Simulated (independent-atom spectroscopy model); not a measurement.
Calculated for a thin film: kinematic factor at the mean atomic weight, Rutherford cross section in the laboratory frame with L'Ecuyer screening, area = atoms × cross section. Energy loss, isotope splitting and nuclear resonances are left out, resolution is ideal, and atoms about as light as the ion give no peak. Conditions: 2 MeV ⁴He ions, scattering angle 150°.

Q: Which composition gives this spectrum?

```tsv
energy (keV)	relative intensity
770	1.8
1591	43.1
1638	34.8
1794	100.0
```

In this model the signal per atom, relative to the largest, is 0.0184 for the peak at 770, 0.287 for the peak at 1591, 0.348 for the peak at 1638, 1.00 for the peak at 1794.

A. Ba₂Zn₃As₂O₄
B. Ba₂Zn₃As₃O₃
C. Ba₂Zn₂AsO₄
D. Ba₂Zn₃As₂O₂

A: D. Assignments: 770 O, 1591 Zn, 1638 As, 1794 Ba. Intensity over signal per atom gives O 1.8/0.0184 ≈ 100, Zn 43.1/0.287 ≈ 150, As 34.8/0.348 ≈ 100, Ba 100.0/1.00 ≈ 100, in the ratio 2 : 3 : 2 : 2.
